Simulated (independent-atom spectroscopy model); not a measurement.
**Electron backscattering and penetration of Er₂CdGe₂**

Material: Er₂CdGe₂, density 9.115 g/cm³ (from a DFT-relaxed cell). Monte Carlo simulation with 6000 electron tracks, free-atom Dirac elastic cross sections and the Joy-Luo stopping power; no straggling, secondaries or channelling.

Beam tilt 0° from the normal.

```
beam (keV)  backscatter coefficient  mean exit energy / beam energy  depth holding 99 % of tracks (nm)  median deposition depth (nm)  radius holding 90 % of exits (nm)
         5                     0.41                            0.73                                130                            37                                 64
        15                     0.42                            0.74                                670                           190                                350
        50                     0.42                            0.75                               4700                          1400                               2500
```

Run: 2.3 s of CPU time on 1 thread of Intel(R) Xeon(R) Processor @ 2.60GHz (shared host), peak memory 0.87 GiB.
